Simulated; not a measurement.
## NaFeO2-type CsPaS2

The computed numbers are results of PBE, scalar-relativistic (collinear spin) in a plane-wave PAW code at 420 eV, 10×10×10 k-mesh, Gaussian smearing of 0.05 eV; PAW files: the program's generated set soft_2.

```xyz
4
Lattice="2.0258 1.1696 8.2151 -2.0258 1.1696 8.2151 0.0000 -2.3392 8.2151" Properties=species:S:1:pos:R:3 pbc="T T T"
Cs    0.0000    0.0000   12.3226
Pa    0.0000    0.0000    0.0000
S     0.0000    0.0000    6.6817
S     0.0000    0.0000   17.9635
```

The start was a prototype's sites filled with these elements, not a measured cell.

Magnetic state: ferromagnetic, site spin moments Pa 1.12 μB.

Path: Γ–T–H2 | H0–L–Γ–S0 | S2–F–Γ, with Γ = (0.000, 0.000, 0.000), T = (0.500, 0.500, 0.500), H2 = (0.820, 0.180, 0.500), H0 = (0.500, -0.180, 0.180), L = (0.500, 0.000, 0.000), S0 = (0.340, -0.340, 0.000), S2 = (0.660, 0.000, 0.340), F = (0.500, 0.000, 0.500) in reciprocal vectors of the calculation's cell.

Problem. Is it a metal or an insulator, and if it has a gap, where are the band edges on this path?

Solution. A metal: bands cross the Fermi level.

Bands as a text map, energy in eV from the Fermi level (dashes), each leg drawn with the same width, + spin up, o spin down, # both:
```
  5.57 |      +#+ ##  ##+    #oo###+      ##   ##oo#+    o#+   
  5.14 |         ## ##oo   o###### ##o   o##     ##oo    +o#o  
  4.71 |oo      #  o##########+ +#o ##ooo#o+#o###+####oo#o###oo
  4.29 |######ooo#o#o+#######oooo###+######oo########+++#######
  3.86 |    +############++++##oo###o    o ###+###+o###o##+#o  
  3.43 |ooo####+#########ooooo#+######ooo#o##oo###oo#####oo###o
  3.00 |+++++++ +##+++ooo##+++  +++o#+++++#+###ooo##++++++oo#++
  2.57 |        o#+ oo#####       ++#o   o#######+++#o    ++#o 
  2.14 |ooooo#####oo##++++ ##oooooo#+#ooo#o#+++++oo  +#o#### oo
  1.71 |#####ooo##++++    ++ ######o#######+++   ++oooo#ooo####
  1.29 |####++######oooooooo##ooooooo######oooooooo######ooo###
  0.86 |#######################################################
  0.43 |+########################++###+++##########++++++++###+
  0.00 |++++++++--+++++++++++++++##+-++++-+++++++++###+++##+-++
 -0.43 |        +++++++++++++++++++++    +++++++++++++ooo++++  
 -0.86 |                                              +++      
 -1.29 |                                                       
 -1.71 |                                                       
 -2.14 |                                                       
 -2.57 |                                                       
 -3.00 |############oo###### oo#oo################oooo####ooo##
 -3.43 |####o   ######oooooo###o##+++#########o  o#########+###
 -3.86 |    +###+ ++#################     #+#######+     +oo+  
 -4.29 |##################oo###++##############################
 -4.71 |     ooo############      ##o     o#oo###oo       o#   
 -5.14 |ooo##+++++        ++###o##+++#ooo#+ ++   ++#oo  o#+ #oo
 -5.57 |+++                    +      +++           ++##+    ++
 -6.00 |                                                       
        Γ      T      HH       L       Γ       SS      F      Γ
```

These numbers lack spin–orbit coupling. Site moments are of spin, integrated over atomic spheres. Only parallel moments were tried, so the real magnetic order may be another.

Cost: the run behind this (4 atoms in its input, 3 SCF iterations) took 3.7 min of wall time on 2 threads (processor not recorded). The program was a development build.
